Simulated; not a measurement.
CoPdO$_{2}$:
```xyz
4
Lattice="1.4309 0.8262 5.9445 -1.4309 0.8262 5.9445 0.0000 -1.6523 5.9445" Properties=species:S:1:pos:R:3 pbc="T T T"
Pd     0.0000     0.0000     0.0000
Co     0.0000     0.0000     8.9167
O      0.0000     0.0000     2.0120
O      0.0000     0.0000    15.8214
```

Relaxed with PBE. Special points in fractions of this cell's reciprocal vectors: Γ (0.000, 0.000, 0.000); T (0.500, 0.500, 0.500); H2 (0.820, 0.180, 0.500); H0 (0.500, -0.180, 0.180); L (0.500, 0.000, 0.000); S0 (0.340, -0.340, 0.000); S2 (0.660, 0.000, 0.340); F (0.500, 0.000, 0.500).

Task: List the band energies nearest the Fermi level at these points for PBE (plane waves, PAW).

Result: In eV from the Fermi level; about four levels below and three above (degenerate sets whole), none deeper than 8.9 eV; … stands for higher levels left out; points with the same levels are listed once.

```
k                           below           above
--  -----------------------------  --------------
Γ   -1.73 -1.73 -1.48 -1.48 -1.00     2.01 2.01 …
T   -1.61 -1.61 -0.84 -0.84 -0.55     1.73 1.73 …
H2        -1.97 -1.31 -1.16 -0.75  0.40 1.26 1.63
L         -1.38 -1.06 -0.81 -0.42  0.71 1.24 1.61
S0        -1.97 -1.31 -1.17 -0.73  0.38 1.28 1.60
F         -1.55 -1.06 -0.88 -0.42  0.09 1.90 1.96
```

Space group R-3m. The PBE relaxation kept the symmetry of its start. The workflow began spin-polarised and lost its moments. No Hubbard U is applied. The compound is a true metal: with an odd number of electrons per cell (47) and no moments, one band must stay partly filled. Scalar-relativistic: spin–orbit coupling is off unless named, which matters more the heavier the elements.

Potentials: the later of the program's two PAW sets.
